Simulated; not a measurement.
**A decomposition energy, worked out: Ga2TeO3**

These are results of DFT PBE, scalar-relativistic, plane waves, PAW, not measurements. Settings: cutoff 420 eV, Γ-centred meshes spaced at most about 0.3 Å⁻¹, and about 0.25 Å⁻¹ or finer for metals (2π included), Gaussian smearing. No spin polarisation.

Energies over the elements count from the elements' standard structures at the same level (O₂ as a molecule), with no fitted energy shifts.

All energies are static (0 K, no zero-point motion). Weakly bound directions are ill-defined at this level, which has no dispersion term (Ga2TeO3 Cmmm). These runs have no spin–orbit coupling, which can matter for Te. The reference form of Te is held partly by dispersion forces, which this level lacks.

A trial structure of Ga2TeO3 (reached from: SrCu2O3 type (Cmmm); relaxed: space group Cmmm (No. 65), a = 3.037 Å, b = 17.811 Å, c = 7.448 Å) has a formation energy of -0.959 eV/atom. At its composition the lowest mixture among the elements and 13 reference phases computed alike (others may be missing) consists of these:

```json
{"phase": "Te (solid)", "source": "element", "ΔE_f (eV/atom)": "0.000"}
{"phase": "Ga2O3 (C2/m)", "source": "Materials Project", "ΔE_f (eV/atom)": "-1.823"}
```

Task: Write the balanced decomposition and find its energy per atom, per formula unit and per mole of formula units.

Result: Balancing Ga, Te and O gives Ga2TeO3 → Te + Ga2O3. The left side holds 6 atoms, and the products take 1/6 (Te) and 5/6 (Ga2O3) of them. The mixture therefore lies at 1/6 × (0.000) + 5/6 × (-1.823) = -1.519 eV/atom. The reaction energy is -1.519 − (-0.959) = -0.560 eV/atom. Times 6 atoms that is -3.360 eV per Ga2TeO3, and times 96.485 it is -324 kJ per mole of Ga2TeO3. Decomposition is downhill, so the trial structure is unstable against this mixture.
